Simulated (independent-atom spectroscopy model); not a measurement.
# Angle-resolved photoemission from 0.86 nm Ga₂O₃ on MgO

Simulated: angle-resolved photoelectron peak ratio of a uniform film on a substrate, with effective attenuation lengths from TPP-2M inelastic mean free paths (nominal band gaps) corrected for elastic scattering by the single-scattering albedo, Dirac-Hartree-Slater cross sections, magic-angle geometry in the dipole approximation. Angles are from the surface normal. Film Ga₂O₃ (5.29 g/cm³) on MgO (3.58 g/cm³), photon energy 1486.7 eV, peaks Ga 2p3/2 (film) and Mg 1s (substrate).

Attenuation lengths: 0.749 nm for the film peak in the film, 0.477 nm for the substrate peak in the film and 0.545 nm in the substrate.

The ratio is R = R∞·[1 − exp(−d/(L_f cos θ))]/exp(−d/(L_s cos θ)), with L_f and L_s the first two lengths and R∞ = 1.624 the ratio of the bulk signals, which holds the third.

```tsv
emission angle (°)	film/substrate ratio
0	6.74
10	6.98
20	7.81
30	9.58
40	13.3
45	16.7
50	22.4
55	32.6
```
